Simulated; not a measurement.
RbH:
```yaml
crystal:
  lattice:
    - [0.00000, 2.96278, 2.96278]
    - [2.96278, 0.00000, 2.96278]
    - [2.96278, 2.96278, 0.00000]
  atoms:
    - { symbol: Rb, position: [0.50000, 0.50000, 0.50000] }
    - { symbol: H, position: [0.00000, 0.00000, 0.00000] }
```

Tensor components refer to the Cartesian frame of this cell.

**Question.** Give the high-frequency dielectric tensor and the Born effective charge tensors of the independent atoms from DFPT, the unnamed program at the PBEsol level (PAW).

**Answer.** 
ε∞:
```
2.96  0.00  0.00
0.00  2.96  0.00
0.00  0.00  2.96
```
Z* of atom 1 (Rb), rows: field, columns: displacement, in e:
```
1.03  0.00  0.00
0.00  1.03  0.00
0.00  0.00  1.03
```
Z* of atom 2 (H), rows: field, columns: displacement, in e:
```
-1.03   0.00   0.00
 0.00  -1.03   0.00
 0.00   0.00  -1.03
```

Space group Fm-3m (rock salt). The first step of the workflow began from a Materials Project structure, measured or hypothetical; the Crystallography Open Database files this formula in space group No. 225, but the cells were not matched. Whether it is the stable phase at ambient conditions was not checked. The PBEsol relaxation kept the symmetry of its start; its stability against distortions is not shown here. Scalar-relativistic: spin–orbit coupling is off unless named, which matters more the heavier the elements.

Potentials: the later of the program's two PAW sets.
